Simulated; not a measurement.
MgTe:
```xyz
4
Lattice="4.1370 0.0000 0.0000 -2.0685 3.5828 0.0000 0.0000 0.0000 6.7418" Properties=species:S:1:pos:R:3 pbc="T T T"
Mg     0.0000     0.0000     3.3709
Mg     0.0000     0.0000     0.0000
Te     0.0000     2.3885     1.6855
Te     2.0685     1.1943     5.0564
```

Relaxed with LDA.

Q: Decompose the optical modes at the zone centre into irreducible representations, and say which are infrared and Raman allowed.

A: Point group 6/mmm: Γ_opt = A2u + B1g + B2u + E1u + E2g + E2u. Infrared: A2u, E1u. Raman: E2g.

Q: Assign frequencies (DFPT, LDA (plane waves, PAW); without the LO–TO term).

A: E2g 96, B1g 123, E2u 154, A2u 166, E1u 190, B2u 310 cm⁻¹.

Subscripts of B labels follow the axes of the standard setting.

Space group P6_3/mmc (NiAs type). The workflow started from a Materials Project entry (that database holds measured and hypothetical structures alike); the Crystallography Open Database copy checked does not list it. COD files the formula under space group No. 186. Its standing as an ambient phase is unchecked. Symmetry was held in the LDA relaxation; its stability against distortions is not shown here. Spin–orbit coupling is left out wherever it is not named.

Potentials: the later of the program's two PAW sets.
